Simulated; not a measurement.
Input file:

```yaml
crystal:
  lattice:
    - [3.7161328593, 0.0, 0.0]
    - [0.0, 3.7161328593, 0.0]
    - [0.0, 0.0, 3.7161328593]
  atoms:
    - { symbol: Nb, position: [0.0, 0.0, 0.0] }
    - { symbol: Zn, position: [0.0, 0.5, 0.5] }
    - { symbol: Zn, position: [0.5, 0.0, 0.5] }
    - { symbol: Zn, position: [0.5, 0.5, 0.0] }
basis:
  ecutwfc: 420
kpoints:
  mp_grid: { grid: [10, 10, 10] }
hamiltonian:
  xc: pbesol
scf:
  occupations: { method: gaussian, width: 0.1 }
output:
  forces: true
  stress: true
  eigenvalues: true
```

Run as
```bash
dft run input.yaml --threads 1 --pin off --max-ram 2560MiB --backend cpu --events-out ev --progress --plain --runs-dir out
```

All numbers below come from an electronic-structure code, DFT PBEsol, scalar-relativistic, plane waves, PAW.

Part of what the program printed, abridged (final results; tables in files aren't shown):

```
SCF 1 converged in 7 iterations: F = -14338.424649 eV  dr2 = 8.22e-8
SCF converged after 7 iterations
Free energy (F): -14338.424649 eV
Harris-Foulkes:  -14338.424649 eV  (|F-HF|=3.35e-8)
Internal energy: -14338.420232 eV  (E = F + TS)
E sigma→0 (E₀):  -14338.422440 eV
Entropy (-TS):   -0.004417 eV (-1.104 meV/atom)
Fermi energy:    16.057976 eV
--- Per-component energies (eV) ---
  E_band       = 248.305387
  E_kinetic    = 801.993817
  E_local      = -4731.368792  (includes V_loc(G=0)·N_el)
  E_nonlocal   = 1948.989682
  E_hartree    = 1938.212524
  E_xc         = -592.611511
  E_vxc        = -384.307158  (∫ρ·V_xc dr)
  E_paw        = -8370.953080  (= ΣΔE_a)
  E_vpaw       = -1263.442798  (= ΣTr[D̂ρ^β])
  E_aug_tail   = -0.001070  (compensation charges beyond the density's cutoff)
  E_ewald      = -5335.262575
  E_core_change = 2.580774  (= ΣΔE_core)
  E_smearing   = -0.004417  (= −TS)
--- Forces (eV/Å), atoms counted from 1 ---
  atom   1  Nb     0.00000000     0.00000000     0.00000000
  atom   2  Zn     0.00000000     0.00000000     0.00000000
  atom   3  Zn     0.00000000     0.00000000     0.00000000
  atom   4  Zn     0.00000000     0.00000000     0.00000000
--- Stress (GPa, compression-positive) ---
       23.950514       0.000000       0.000000
        0.000000      23.950514       0.000000
        0.000000       0.000000      23.950514
  P = ⅓ Tr σ = 23.9505 GPa (239.505 kbar)
--- Band table (eV; the first three rows and the last of 56) ---
  k-point 0: bands = ["-38.0379", "-14.2202", "-14.2202", "-14.2202", "5.7662", "7.9379", "7.9434", "7.9434", "8.0561", "8.0561", "8.0561", "9.0139", "9.0139", "9.0139", "9.4422", "9.4422", "9.7308", "9.8247", "9.8247", "9.8247", "14.7401", "14.7401", "16.4958", "16.4958", "16.4958", "18.0235", "18.0235", "18.0235", "22.8602", "24.6126"]
  k-point 1: bands = ["-38.0374", "-14.2308", "-14.2199", "-14.2199", "5.8921", "7.9684", "7.9842", "7.9907", "8.0761", "8.0888", "8.0888", "8.9956", "9.0277", "9.0277", "9.4210", "9.4438", "9.7099", "9.7679", "9.7679", "9.8248", "14.2403", "14.7441", "16.2257", "16.2257", "16.6321", "18.0181", "18.3340", "18.3340", "23.1588", "23.3627"]
  k-point 2: bands = ["-38.0361", "-14.2586", "-14.2193", "-14.2193", "6.2584", "8.0523", "8.0946", "8.1237", "8.1327", "8.1849", "8.1849", "8.9432", "9.0632", "9.0632", "9.3629", "9.4462", "9.6124", "9.6124", "9.6494", "9.8249", "13.1089", "14.7555", "15.7160", "15.7160", "16.9522", "18.0041", "19.0028", "19.0028", "22.1222", "23.4016"]
  k-point 55: bands = ["-38.0242", "-14.2951", "-14.2951", "-14.2951", "7.8188", "7.8188", "7.8188", "8.1598", "8.7892", "8.7892", "8.7892", "9.0290", "9.0290", "9.0290", "9.1735", "9.1735", "9.7351", "9.7351", "9.7351", "12.9100", "13.1825", "13.1825", "13.1825", "15.0293", "15.0293", "15.0293", "18.6763", "18.6763", "22.0180", "22.6813"]
```

Self-consistency was reached.

The run took 6.4 s on 1 thread of Arm Neoverse V1 (shared host), peak memory 0.35 GiB.